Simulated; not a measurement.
TiO2 (rutile, P4_2/mnm) at seven volumes, PBEsol (plane waves, PAW), shape and atoms relaxed at each. One row is withheld.

```tsv
V (Å³/atom)	P (GPa)	gap on the k-mesh (eV)
9.396	26.54	1.98
9.706	16.13	1.93
10.016	?	?
10.325	0.00	1.87
10.635	-6.10	1.86
10.945	-11.03	1.88
11.255	-14.94	1.91
```

Problem. Fit the shown pressures and predict the withheld one.

Solution. P = (3/2)B₀(x^(7/2) − x^(5/2))[1 + (3/4)(B′ − 4)(x − 1)] with x = (V₀/V)^(2/3). Least squares on the six rows gives V₀ = 10.324 Å³/atom, B₀ = 219 GPa, B′ = 5.36. At V = 10.016, x = 1.0204 and P = 7.19 GPa. The run itself gave 7.36 GPa.

Problem. Do the same for the gap.

Solution. A parabola in y = ln(V/V₀) gives E_g = 1.87 + (-0.3)y + (9)y² eV; at y = -0.0303 that is 1.89 eV. The run gave 1.89 eV.

The cell was relaxed with PBEsol under the symmetry of its start. The run is not spin-polarised.

Potentials: the later of the program's two PAW sets.
